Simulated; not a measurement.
# Si3B and its competing phases

The calculation used DFT PBE, scalar-relativistic, plane waves, PAW. Settings: cutoff 420 eV, Γ-centred meshes spaced at most about 0.3 Å⁻¹, and about 0.25 Å⁻¹ or finer for metals (2π included), Gaussian smearing. No spin polarisation.

Energies over the elements count from the elements' standard structures at the same level, with no fitted energy shifts.

These are static total energies at zero pressure.

The competitors are the elements and 2 reference phases of this chemical system (from databases or known types: SiB3, SiB6), relaxed at the same level; other known phases may be missing.

The candidate was reached from: Ta3Ru type (Fm-3m).

```cif
data_structure
_symmetry_space_group_name_H-M 'Fm-3m'
_symmetry_Int_Tables_number 225
_cell_length_a 5.8643
_cell_length_b 5.8643
_cell_length_c 5.8643
_cell_angle_alpha 90.000
_cell_angle_beta 90.000
_cell_angle_gamma 90.000
_cell_volume 201.67
loop_
_atom_site_label
_atom_site_type_symbol
_atom_site_symmetry_multiplicity
_atom_site_Wyckoff_symbol
_atom_site_fract_x
_atom_site_fract_y
_atom_site_fract_z
_atom_site_occupancy
Si1 Si 8 c 0.25000 0.75000 0.75000 1
Si2 Si 4 b 0.50000 0.00000 0.00000 1
B1 B 4 a 0.00000 0.00000 0.00000 1
```

The lowest competing mixture at this composition:

```tsv
phase	space group	source	share of atoms	ΔE_f (eV/atom)
Si	-	element	0.6667	-0.0007
SiB3	Imma (No. 74)	Materials Project	0.3333	-0.040
```

The lowest database cell of Si (-0.0007) lies slightly below the reference, hence the non-zero entry.

Question: What are the hull's energy here, the candidate's formation energy and its margin?

Answer: The hull lies at -0.014 eV/atom, the weighted sum of the last column. The candidate has 0.972 eV/atom, which is 0.99 eV/atom above it. The candidate matches no cell in the subsets of the Crystallography Open Database and the Materials Project at hand. The margin is far too high for a likely synthesis. It has the BiF3 (D0_3) type. It holds Si–Si bonds in all directions (shortest 2.54 Å).
